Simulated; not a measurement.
Bulk crystal (RaSi) after relaxation:

```cif
data_structure
_symmetry_space_group_name_H-M 'P 1'
_symmetry_Int_Tables_number 1
_cell_length_a 6.7865
_cell_length_b 6.7865
_cell_length_c 4.1955
_cell_angle_alpha 90.000
_cell_angle_beta 90.000
_cell_angle_gamma 135.303
_cell_volume 135.91
loop_
_atom_site_label
_atom_site_type_symbol
_atom_site_fract_x
_atom_site_fract_y
_atom_site_fract_z
_atom_site_occupancy
Ra1 Ra 0.85835 0.14165 0.25000 1
Ra2 Ra 0.14165 0.85835 0.75000 1
Si1 Si 0.55565 0.44435 0.25000 1
Si2 Si 0.44435 0.55565 0.75000 1
```

Miller indices refer to the conventional cell of Cmcm (No. 63), a = 5.161 Å, b = 12.554 Å, c = 4.196 Å, α = 90.00°, β = 90.00°, γ = 90.00°.

The (010) slab of 8 planes, 9.8 Å thick with 15 Å of vacuum as cut; outer planes Ra (top) and Ra (bottom).

Method: DFT PBE, scalar-relativistic, plane waves, PAW. Plane waves to 600 eV, a k mesh through Γ of 8×7×1 on the computed 8-atom cell and Gaussian smearing (0.10 eV); no spin polarisation. A dipole correction removes the field between periodic images along c.

With the atoms at the bulk's places:

- Surface energy (mean of both faces): 0.21 J/m²
- Work function: 1.72 eV

(1) What changes when all atoms relax?

Slabs this thin can still miss converged surface energies by a few hundredths of a J/m² and work functions by about a tenth of an eV. Other terminations of this plane can be more stable.

Spin-orbit coupling is left out, which matters for the bands of heavy elements. The CrB structure is a prototype's; whether RaSi takes it wasn't checked. The electron density reaches far into the vacuum, where a semilocal potential decays too fast, so work functions are less certain.

Answers

(1) The energy falls by 0.001 J/m² a face, and the largest move is 0.02 Å.

For the relaxed slab, the surface energy (mean of both faces) is 0.21 J/m² and the work function is 1.72 eV.

```tsv
plane (bottom to top)	atoms	spacing to next, bulk (Å)	relaxed (Å)	change (%)
1	Ra	1.080	1.091	+1.1
2	Si	1.397	1.387	-0.8
3	Si	1.080	1.066	-1.3
4	Ra	2.720	2.723	+0.1
5	Ra	1.080	1.066	-1.3
6	Si	1.397	1.387	-0.8
7	Si	1.080	1.091	+1.1
8	Ra
```

Worked out: the slab's 8 atoms lie 0.569 eV above the same atoms in the bulk. Shared over two faces of 21.65 Å² this is 13.1 meV/Å², and 1 eV/Å² is 16.02 J/m², which gives 0.21 J/m².

Wall times, where recorded: PBE single point (2 runs, 4 to 8 atoms), 20 s to 2.4 min each; PBE fixed-volume relaxation (4 atoms), 2.4 min; PBE relaxation (8 atoms), 4 min. They ran on 2 threads of Arm Neoverse V1. Launch command: `dft run input.yaml --threads 2 --pin off --max-ram 5632MiB --backend cpu --events-out ev --progress --plain --runs-dir out`. This isn't a like-for-like benchmark. The hosts were shared with other jobs. The program was a development build.
